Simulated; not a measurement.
KNbO₃:
```cif
data_K3Nb3O9
_chemical_formula_sum 'K3 Nb3 O9'
_space_group_name_H-M_alt 'R3m :H'
_space_group_IT_number 160
_space_group_name_Hall 'R 3 -2"'
_cell_length_a 5.65775
_cell_length_b 5.65775
_cell_length_c 6.94919
_cell_angle_alpha 90.000
_cell_angle_beta 90.000
_cell_angle_gamma 120.000
loop_
_atom_site_label
_atom_site_type_symbol
_atom_site_symmetry_multiplicity
_atom_site_Wyckoff_symbol
_atom_site_fract_x
_atom_site_fract_y
_atom_site_fract_z
_atom_site_occupancy
K1 K 3 a 0.00000 0.00000 0.98573 1
Nb1 Nb 3 a 0.00000 0.00000 0.49633 1
O1 O 9 b 0.16715 0.33431 0.30380 1
```
(The calculation used a cell of 5 atoms; values per cell refer to that cell.)

Relaxed at zero pressure with the unnamed program at the PBEsol level (PAW).

Q: The volume is raised by 6 % and shape and atoms relax at that volume. What pressure results, and how do the axes share the change?

A: -5.9 GPa; a 1.9 %, b 1.9 %, c 2.2 %; the energy rises by 16 meV/atom.

Q: Give the new structure.

A: 
Space group R3m, hexagonal axes (No. 160); a = 5.763 Å, b = 5.763 Å, c = 7.100 Å, α = 90.00°, β = 90.00°, γ = 120.00°

| atom | site | symmetry | x | y | z |
|---|---|---|---|---|---|
| K | 3a | 3m | 0.0000 | 0.0000 | 0.9894 |
| Nb | 3a | 3m | 0.0000 | 0.0000 | 0.5023 |
| O | 9b | .m | 0.1694 | 0.3388 | 0.3006 |

The phase is kept; no other phase was compared at this pressure.

This is a known low-temperature phase of the composition, computed here at zero pressure and temperature. The cell was relaxed with PBEsol under the symmetry of its start; of distortions, only those at the zone centre were tested. The run is not spin-polarised.

Potentials: the later of the program's two PAW sets.
